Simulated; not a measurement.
La2F3: balancing the decomposition

These are results of DFT PBE, scalar-relativistic, plane waves, PAW, not measurements. All cells share a 420 eV cutoff and Γ-centred k meshes spaced at most about 0.3 Å⁻¹ (about 0.25 or finer for metals, 2π included). No spin polarisation.

Formation energies are uncorrected and refer to the elements' standard structures at the same level (F₂ as a molecule).

These are static total energies at zero pressure. In La2F3 P321 an odd number of electrons in the primitive cell allows no gap without spin; a larger cell or a magnetic state could open one. A magnetic state wasn't ruled out in cells without spin, among them La2F3 P321.

A trial structure of La2F3 (reached from: La2O3 type (P321); relaxed: space group P321 (No. 150), a = 4.933 Å, c = 6.642 Å) has a formation energy of -2.823 eV/atom. At its composition the lowest mixture among the elements and 2 reference phases computed alike (others may be missing) consists of these:

```json
{"phase": "La (solid)", "source": "element", "ΔE_f (eV/atom)": "0.000"}
{"phase": "LaF3 (P-3c1)", "source": "Materials Project", "ΔE_f (eV/atom)": "-4.139"}
```

Task: Write the balanced decomposition and find its energy per atom, per formula unit and per mole of formula units.

Result: Balancing La and F gives La2F3 → La + LaF3. The left side holds 5 atoms, and the products take 1/5 (La) and 4/5 (LaF3) of them. The mixture therefore lies at 1/5 × (0.000) + 4/5 × (-4.139) = -3.311 eV/atom. The reaction energy is -3.311 − (-2.823) = -0.488 eV/atom. Times 5 atoms that is -2.440 eV per La2F3, and times 96.485 it is -235 kJ per mole of La2F3. Decomposition is downhill, so the trial structure is unstable against this mixture.
